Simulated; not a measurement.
ScTe (NiAs type, P6_3/mmc), the unnamed program at the PBE level (PAW), all energies at zero smearing, with the estimated change up to a 700 eV cutoff added, with one set of potentials and settings (totals compare only within such a set). Cell of 4 atoms (2 Sc, 2 Te): -18236.234 eV.

| element | reference phase | E (eV/atom) |
|---|---|---|
| Sc | P6_3/mmc, 2 atoms in the cell | -2135.8097 |
| Te | P3_221, 3 atoms in the cell | -6979.9590 |

Formation energy per atom, worked out: (-18236.234 − 2×(-2135.8097) − 2×(-6979.9590))/4 = -1.174 eV/atom (-113 kJ per mol of atoms), at 0 K, without zero-point energy or fitted corrections.

The first step of the workflow began from a Materials Project structure, measured or hypothetical; the Crystallography Open Database files this formula in space group No. 194, but the cells were not matched. Whether it is the stable phase at ambient conditions was not checked. The cell was relaxed with PBE under the symmetry of its start; its stability against distortions is not shown here. The run is not spin-polarised. The references are the lowest solids computed at this level, not always the standard phases. Scalar-relativistic: spin–orbit coupling is off unless named, which matters more the heavier the elements.

Potentials: the later of the program's two PAW sets.
